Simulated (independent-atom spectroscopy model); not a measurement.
Simulated: refractive index n = 1 − δ + i β from Henke atomic scattering factors, independent atoms; the tables cover 30 eV to 30 keV.

The intended calculation: TiCd₃, density 7.944 g/cm³, photon energy 1740 eV.

Problem. This was typed. What does the program do?

```yaml
formula: Ti3Cd
density: 7.944   # g/cm3
photon_energy: 1740   # eV
```

Solution. It runs and returns δ = 4.578e-04, β = 7.719e-05. The atom counts were typed in reverse order, Ti₃Cd for TiCd₃. The sound input gives δ = 4.217e-04 and β = 9.068e-05.
